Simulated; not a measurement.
Mo2Cl2N:
```yaml
crystal:
  lattice:
    - [2.96446, 0.00000, 0.00000]
    - [-1.48223, 2.56730, 0.00000]
    - [0.00000, 0.00000, 39.00000]
  atoms:
    - { symbol: Cl, position: [0.33333, 0.66667, 0.41805] }
    - { symbol: Mo, position: [0.66667, 0.33333, 0.46446] }
    - { symbol: N, position: [0.00000, 0.00000, 0.50000] }
    - { symbol: Mo, position: [0.33333, 0.66667, 0.53554] }
    - { symbol: Cl, position: [0.66667, 0.33333, 0.58195] }
```
The layer is periodic in x and y and isolated along z.

Relaxed with r²SCAN+D4.

Problem. All from DFT-r²SCAN+D4 with PAW potentials, unless another level is named. Give the electronic character.

Solution. metallic.

Problem. Predict the gap with spin–orbit coupling.

Solution. none.

Problem. Next, the work function?

Solution. 4.33 eV.

Space group P-3m1 (M2XT2 MXene (fcc sites)-type). The layer was typed in or built on a layer type; whether it exists free-standing was not checked. The cell was relaxed with r²SCAN+D4 under the symmetry of its start; whether a distortion lowers the energy is not shown. The workflow began spin-polarised and lost its moments. Spin–orbit coupling is left out wherever it is not named.

Potentials: the later of the program's two PAW sets.
